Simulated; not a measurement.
CaTiO₃ (cubic perovskite)

```yaml
crystal:
  lattice:
    - [7.60875, 0.00000, 0.00000]
    - [3.80438, 3.80438, 0.00000]
    - [3.80438, 0.00000, 3.80438]
  atoms:
    - { symbol: Ca, position: [0.00000, 0.00000, 0.00000] }
    - { symbol: Ca, position: [0.50000, 0.00000, 0.00000] }
    - { symbol: Ti, position: [0.75000, 0.50000, 0.50000] }
    - { symbol: Ti, position: [0.25000, 0.50000, 0.50000] }
    - { symbol: O, position: [0.50000, 0.50000, 0.50000] }
    - { symbol: O, position: [0.00000, 0.50000, 0.50000] }
    - { symbol: O, position: [0.00000, 0.50000, 0.00000] }
    - { symbol: O, position: [0.50000, 0.50000, 0.00000] }
    - { symbol: O, position: [0.00000, 0.00000, 0.50000] }
    - { symbol: O, position: [0.50000, 0.00000, 0.50000] }
```

The atoms are displaced by Q × the pattern below (from a DFPT mode at R = (0.5, 0.5, 0.5), largest move 1; Q in Å), at fixed cell. It is one choice among 3 degenerate patterns. (q is in reciprocal vectors of the primitive cell; the cell shown is doubled to hold the pattern.)

| atom | x | y | z |
|---|---|---|---|
| Ti3 | 0.000 | 0.000 | 1.000 |
| Ti4 | 0.000 | 0.000 | -1.000 |

Atoms not listed stay in place.

Level of theory: LDA (plane waves to 420 eV, PAW, scalar-relativistic). k mesh 9×9×9 (Γ-centred), Fermi-Dirac smearing 0.05 eV. The energy includes the smearing's −TS. Left out: 4 of 13 points, with atoms too close for the PAW data. CaTiO3 is run without spin polarisation. CaTiO3 was relaxed with its symmetry unable to fall. The PAW data are the program's earlier set. This is a high-temperature form of CaTiO3. The zero of ΔE is the undisplaced structure.

```
Q (Å)   ΔE (meV/cell)
------  -------------
-0.187           1379
-0.093            328
0.000               0
0.093             328
0.187            1379
```

Which DFPT wavenumber at R = (0.5, 0.5, 0.5) belongs to this mode?
A. 918 cm⁻¹
B. 578 cm⁻¹
C. 95 cm⁻¹
D. 458 cm⁻¹

D, 458 cm⁻¹. The curvature of the scan gives 458 cm⁻¹

(For displaced atoms, the force is minus the slope of the energy, and its curvature is a force constant, which sets phonon frequencies.)
